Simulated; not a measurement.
Before relaxation, CO put at a top Li site (Li, Fm-3m (No. 225), (1 1 1) face):

```
CELL_PARAMETERS angstrom
3.05340 0.00000 0.00000
-1.52670 2.64432 0.00000
0.00000 0.00000 25.13619
ATOMIC_POSITIONS crystal
Li 0.66667 0.33333 0.33816
Li 0.33333 0.66667 0.43166
Li 0.00000 0.00000 0.52555
C 0.00000 0.00000 0.60909
O 0.00000 0.00000 0.65484
```

The calculation used DFT PBEsol, scalar-relativistic, plane waves, PAW. Cutoff 420 eV; k points 12×12×1 on the computed 5-atom cell (Γ-centred); Gaussian smearing, width 0.10 eV; no spin polarisation. A dipole correction removes the field between periodic images along c.

Atoms 1 (counted from 1) are held. The cell is fixed. Force threshold 0.03 eV/Å.

```json
{"step": "1", "E − E_final (eV)": "0.027", "largest force (eV/Å)": "0.706"}
{"step": "2", "E − E_final (eV)": "0.003", "largest force (eV/Å)": "0.143"}
{"step": "3", "E − E_final (eV)": "0.000", "largest force (eV/Å)": "0.012"}
{"step": "4", "E − E_final (eV)": "0.000", "largest force (eV/Å)": "0.012"}
```

(1) What is the final structure?

The end is the local minimum or symmetric point that this start leads to. The slab is only 5.0 Å thick, so the energy isn't converged with thickness.

## Answers

(1)
```
Li C O
1.0
     3.05340    0.00000    0.00000
    -1.52670    2.64432    0.00000
     0.00000    0.00000   25.13619
Li C O
3 1 1
Direct
  0.66667 0.33333 0.33816
  0.33333 0.66667 0.43586
  0.00000 0.00000 0.53120
  0.00000 0.00000 0.61047
  0.00000 0.00000 0.65599
```

The reference crystal is the fcc form of Li, which isn't its usual structure.

Wall times: PBEsol cell relaxation, 2.4 s on 2 threads of Arm Neoverse V2; PBEsol relaxation (2 runs, 3 to 5 atoms), 7.8 to 15 s each on one thread (processor not recorded). The times give a sense of scale, and aren't a controlled comparison. Some hosts were shared, and the program was a development build.
